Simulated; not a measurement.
HBr:
```
HBr
1.0
    3.13452    -2.64466     0.00000
    3.13452     2.64466     0.00000
    0.00000     0.00000     5.43998
H Br
2 2
Direct
  0.06080   0.93920   0.81670
  0.93920   0.06080   0.31670
  0.25487   0.74513   0.00430
  0.74513   0.25487   0.50430
```

Relaxed with r²SCAN+D4.

Problem. Give charges and volumes of the independent atoms from Bader basins, plane-wave PAW r²SCAN+D4.

Solution. 

```tsv
atom	Bader charge (e)	Bader volume (Å³)
H1	+0.20	5.5
Br3	-0.20	39.3
```

Space group Cmc2_1. The workflow started from an entry of the Crystallography Open Database (COD), which files this formula under 3 space groups. The r²SCAN+D4 relaxation kept the symmetry of its start; of distortions, only those at the zone centre were tested. The substance is a gas or liquid at ambient conditions.

Potentials: the later of the program's two PAW sets.
